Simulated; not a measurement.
Starting cell, VN (rock salt):

```
CELL_PARAMETERS angstrom
      0.00000     2.05846     2.05846
      2.05846     0.00000     2.05846
      2.05846     2.05846     0.00000
ATOMIC_POSITIONS crystal
  N  0.00000 0.00000 0.00000
  V  0.50000 0.50000 0.50000
```

In each cell atom 2 (V, nearest neighbour N at 2.058 Å; its periodic images, 2.9 Å or more away, move with it) moves by s·(0.707, 0.707, 0.000) (along Cartesian [110]), the rest being held.

Calculation: PBE (plane waves to 420 eV, PAW, scalar-relativistic). k mesh 16×16×16 (Γ-centred), Fermi-Dirac smearing 0.05 eV. With partly filled bands, energies and forces of such displacements shift with the k mesh and the smearing. F∥ is the force on the atom along that direction. The PAW data are the program's earlier set. VN is run without spin polarisation. VN was relaxed with its symmetry unable to fall.

| s (Å) | F∥ (eV/Å) |
|---|---|
| -0.410 | 3.623 |
| -0.328 | 2.733 |
| -0.246 | 1.868 |
| -0.164 | 1.111 |
| -0.082 | 0.452 |
| 0.000 | 0.000 |
| 0.082 | -0.452 |
| 0.164 | -1.111 |
| 0.246 | -1.868 |
| 0.328 | -2.733 |
| 0.410 | -3.623 |

Task: What is the force constant k = d²E/ds² of this move at s = 0?

Result: 5.09 eV/Å². The forces along the line at the two nearest points give (0.452 − (-0.452)) / (2·0.082) = 5.51 eV/Å²; the next pair corrects for the finite step.

Task: With two atoms in the cell this is the zone-centre optical mode. What wavenumber follows?

Result: 355 cm⁻¹. Reduced mass μ = 10.99 u; ν̃ = 521.5·√(k/μ) with k = 5.09 eV/Å².

(A displaced cell: forces are minus the slopes of the energy, force constants its curvatures, and phonons follow from these.)
